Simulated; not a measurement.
ZrO2:
Space group P4₂/nmc, origin choice 1 (No. 137); a = b = 3.601 Å, c = 5.228 Å, α = β = γ = 90.00°

| atom | site | symmetry | x | y | z |
|---|---|---|---|---|---|
| Zr | 2a | -4m2 | 0.0000 | 0.0000 | 0.0000 |
| O | 4d | 2mm. | 0.0000 | 0.5000 | 0.1968 |

Relaxed at zero pressure with DFT-r²SCAN with PAW potentials.

**Question.** The volume is lowered by 9 % and shape and atoms relax at that volume. What pressure results, and how do the axes share the change?

**Answer.** 22.2 GPa; a -2.5 %, b -2.5 %, c -4.3 %; the energy rises by 64 meV/atom.

**Question.** The gap sampled on the k-mesh is 4.60 eV before. And after?

**Answer.** 4.57 eV.

**Question.** Give the new structure.

**Answer.** 
Space group P4₂/nmc, origin choice 1 (No. 137); a = b = 3.5113 Å, c = 5.0048 Å, α = β = γ = 90.00°

| atom | site | symmetry | x | y | z |
|---|---|---|---|---|---|
| Zr | 2a | -4m2 | 0.0000 | 0.0000 | 0.0000 |
| O | 4d | 2mm. | 0.0000 | 0.5000 | 0.2191 |

The phase is kept; no other phase was compared at this pressure.

Space group P4_2/nmc. This is a known high-temperature phase of the composition, computed here at zero pressure and temperature. The cell was relaxed with r²SCAN under the symmetry of its start; whether a distortion lowers the energy is not shown. The run is not spin-polarised. Spin–orbit coupling is left out wherever it is not named.

Potentials: the later of the program's two PAW sets.
